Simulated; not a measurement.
CaMg2Bi2:
Space group P-3m1 (No. 164); a = b = 4.735 Å, c = 7.594 Å, α = β = 90.00°, γ = 120.00°

```json
[
 {"atom": "Ca", "site": "1a", "symmetry": "-3m.", "x": "0.0000", "y": "0.0000", "z": "0.0000"},
 {"atom": "Mg", "site": "2d", "symmetry": "3m.", "x": "0.6667", "y": "0.3333", "z": "0.3711"},
 {"atom": "Bi", "site": "2d", "symmetry": "3m.", "x": "0.3333", "y": "0.6667", "z": "0.2370"}
]
```

Relaxed at zero pressure with DFT-PBEsol with PAW potentials.

### Question
The volume is raised by 3 % and shape and atoms relax at that volume. What pressure results, and how do the axes share the change?

### Answer
-1.1 GPa; a 0.9 %, b 0.9 %, c 1.2 %; the energy rises by 3 meV/atom.

### Question
The gap sampled on the k-mesh is 0.51 eV before. And after?

### Answer
0.41 eV.

### Question
Give the new structure.

### Answer

Space group P-3m1 (No. 164); a = 4.778 Å, b = 4.778 Å, c = 7.684 Å, α = 90.00°, β = 90.00°, γ = 120.00°

```csv
atom,site,symmetry,x,y,z
Ca,1a,-3m.,0.0000,0.0000,0.0000
Mg,2d,3m.,0.6667,0.3333,0.3713
Bi,2d,3m.,0.3333,0.6667,0.2386
```

The phase is kept; no other phase was compared at this pressure.

The workflow started from a Materials Project entry (that database holds measured and hypothetical structures alike); the Crystallography Open Database files this formula in space group No. 164, but the cells were not matched. Its standing as an ambient phase is unchecked. Symmetry was held in the PBEsol relaxation; its stability against distortions is not shown here. Spin–orbit coupling is left out wherever it is not named.

Potentials: the later of the program's two PAW sets.
